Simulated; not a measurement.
Zr$_{2}$F$_{2}$N:
```yaml
crystal:
  lattice:
    - [3.29705, 0.00000, 0.00000]
    - [-1.64853, 2.85533, 0.00000]
    - [0.00000, 0.00000, 36.00000]
  atoms:
    - { symbol: F, position: [0.33333, 0.66667, 0.43086] }
    - { symbol: Zr, position: [0.66667, 0.33333, 0.46773] }
    - { symbol: N, position: [0.00000, 0.00000, 0.50000] }
    - { symbol: Zr, position: [0.33333, 0.66667, 0.53227] }
    - { symbol: F, position: [0.66667, 0.33333, 0.56914] }
```
The layer is periodic in x and y and isolated along z.

Relaxed with PBE.

Problem. All from DFT-PBE with PAW potentials, unless another level is named. Give the electronic character.

Solution. metallic.

Problem. Next, the gap with spin–orbit coupling?

Solution. none.

Problem. What about the work function?

Solution. 3.59 eV.

Space group P-3m1 (M2XT2 MXene (fcc sites)-type). The layer was typed in or built on a layer type; whether it exists free-standing was not checked. The cell was relaxed with PBE under the symmetry of its start; its stability against distortions is not shown here. The workflow began spin-polarised and lost its moments. Spin–orbit coupling is left out wherever it is not named.

Potentials: the later of the program's two PAW sets.
